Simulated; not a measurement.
Crystals of one structure type (CsCl type) and one family of elements, relaxed and computed with plane-wave PAW PBE.

| crystal | V (Å³/atom) | B₀ by P(V) fit (GPa) |
|---|---|---|
| BN | 6.24 | 241 |
| GaP | 16.65 | ? |
| AlAs | 17.77 | 73.5 |
| GaAs | 19.20 | 62.7 |
| InP | 20.50 | 63.9 |
| InAs | 22.82 | 56.7 |
| GaSb | 23.61 | 47.1 |

Q: Fit a straight line to ln B₀ against ln V and predict the withheld value.

A: Least squares on the 6 shown rows: ln B₀ = -1.17 × ln V + (7.638), with a scatter of 5 %. For GaP this gives 77.3. The run itself gave 70.6, below the line by more than the typical scatter. GaP isn't alone in this: GaSb lies nearly as far below the line, and GaAs lies below it too.

Constructed cells (a structure type filled with these elements, in neither database checked): BN, CsCl type; GaP, CsCl type; AlAs, CsCl type; GaAs, CsCl type; InP, CsCl type; InAs, CsCl type; GaSb, CsCl type. Not the usual ambient phase: BN, CsCl type; GaP, CsCl type; AlAs, CsCl type; GaAs, CsCl type; InP, CsCl type; InAs, CsCl type; GaSb, CsCl type. All cells were relaxed under the symmetry of their starts (and spin orders); stability against distortions was not tested throughout. Scalar-relativistic: spin–orbit coupling is off unless named, which matters more the heavier the elements.

Potentials: the later of the program's two PAW sets.
